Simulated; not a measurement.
ScOF:
```xyz
12
Lattice="5.1537 0.0000 0.0000 0.0000 5.1246 0.0000 -0.9045 0.0000 5.1344" Properties=species:S:1:pos:R:3 pbc="T T T"
Sc     3.3044     2.4189     1.4788
Sc     0.9448     2.7057     3.6555
Sc     1.3970     4.9812     1.0883
Sc     2.8521     0.1434     4.0460
O      2.7913     3.8240     0.0613
O      1.4579     1.3006     5.0731
O      1.9102     1.2617     2.5059
O      2.3390     3.8629     2.6285
F      4.2624     1.6771     3.3838
F     -0.0132     3.4475     1.7506
F     -0.4655     4.2394     4.3178
F      4.7147     0.8852     0.8166
```

Tensor components refer to the Cartesian frame of this cell.

Task: Give the high-frequency dielectric tensor and the Born effective charge tensors of the independent atoms from DFPT, PBEsol in a plane-wave PAW code.

Result: 
ε∞:
```
 3.33   0.00  -0.09
 0.00   4.06   0.00
-0.09   0.00   3.96
```
Z* of atom 1 (Sc), rows: field, columns: displacement, in e:
```
 3.25  -0.11  -0.06
 0.05   3.99   0.02
-0.07   0.09   3.79
```
Z* of atom 5 (O), rows: field, columns: displacement, in e:
```
-1.49  -0.01   0.23
 0.06  -2.76   0.17
 0.22   0.33  -2.68
```
Z* of atom 9 (F), rows: field, columns: displacement, in e:
```
-1.76  -0.50  -0.17
-0.50  -1.23   0.26
-0.15   0.25  -1.11
```

Space group P2_1/c. The first step of the workflow began from a Materials Project structure, measured or hypothetical; the Crystallography Open Database copy checked does not list it. Its standing as an ambient phase is unchecked. The cell was relaxed with PBEsol under the symmetry of its start; of distortions, only those at the zone centre were tested. The run is not spin-polarised.

Potentials: the later of the program's two PAW sets.
